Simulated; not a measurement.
The cell whose phonons are given is a generated cell of AlIr: the first start was made by placing the elements on the sites of a structure type, and the end was not matched to a known phase here, so it may be hypothetical.

Phonons of a relaxed structure of AlIr by density-functional perturbation theory (low response-accuracy setting, no LO–TO term) at Γ and zone-boundary points with q components 0 or ½ of the primitive reciprocal vectors. These are PBE (plane waves to 420 eV, PAW, scalar-relativistic) values and carry that method's errors. Γ-centred k-mesh 14×14×12, Fermi–Dirac smearing 0.05 eV. The values are rounded to 5 cm⁻¹; in metals and narrow-gap cells they move by 10 % and more with mesh and smearing.

```
CELL_PARAMETERS angstrom
      2.60390    -2.60387     0.00000
      2.60390     2.60387     0.00000
     -2.60247     0.00000     4.19914
ATOMIC_POSITIONS crystal
  Ir 0.87490 0.12510 0.75000
  Ir 0.12510 0.87490 0.25000
  Al 0.62506 0.37494 0.25000
  Al 0.37494 0.62506 0.75000
```

Space group I4₁/amd (No. 141).

```tsv
q	wavenumbers (cm⁻¹; i marks imaginary)
Γ	0 (×3), 95 (×2), 160, 180, 270 (×2), 295 (×2), 325
(½, 0, 0)	65, 80 (×2), 120, 135, 160, 195, 260, 275, 330 (×2), 335
(½, ½, 0)	30 (×2), 40 (×2), 125 (×2), 215 (×2), 300 (×2), 325 (×2)
(0, 0, ½)	45 (×2), 110 (×2), 115 (×2), 245 (×2), 255 (×2), 310 (×2)
```

### Question
What do these wavenumbers say about the structure?

### Answer
No instability shows at these points (nothing beyond 15i cm⁻¹, the threshold used here). Other wavevectors were not sampled, so this does not prove stability.

No spin polarisation in the result.
